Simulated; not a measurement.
**A decomposition energy, worked out: Y3SnSe**

The calculation used DFT PBE, scalar-relativistic, plane waves, PAW. All cells share a 420 eV cutoff and Γ-centred k meshes spaced at most about 0.3 Å⁻¹ (about 0.25 or finer for metals, 2π included). No spin polarisation.

Energies over the elements count from the elements' standard structures at the same level, with no fitted energy shifts. The references include grey tin.

These are static total energies at zero pressure. In YSe Fm-3m an odd number of electrons in the primitive cell allows no gap without spin; a larger cell or a magnetic state could open one. A magnetic state wasn't ruled out in cells without spin, among them Y3SnSe Pm-3m. The reference form of Se is held partly by dispersion forces, which this level lacks.

A trial structure of Y3SnSe (reached from: random cell; relaxed: space group Pm-3m (No. 221), a = 5.310 Å) has a formation energy of -0.685 eV/atom. At its composition the lowest mixture among the elements and 11 reference phases computed alike (others may be missing) consists of these:

```csv
phase,source,ΔE_f (eV/atom)
Y (solid),element,0.000
YSe (Fm-3m),COD,-1.781
Y5Sn3 (P6_3/mcm),Materials Project,-0.776
```

Task: Write the balanced decomposition and find its energy per atom, per formula unit and per mole of formula units.

Result: Balancing Y, Sn and Se gives 3 Y3SnSe → Y + 3 YSe + Y5Sn3. The left side holds 15 atoms, and the products take 1/15 (Y), 6/15 (YSe) and 8/15 (Y5Sn3) of them. The mixture therefore lies at 1/15 × (0.000) + 6/15 × (-1.781) + 8/15 × (-0.776) = -1.126 eV/atom. The reaction energy is -1.126 − (-0.685) = -0.441 eV/atom. Times 5 atoms that is -2.205 eV per Y3SnSe, and times 96.485 it is -213 kJ per mole of Y3SnSe. Decomposition is downhill, so the trial structure is unstable against this mixture.
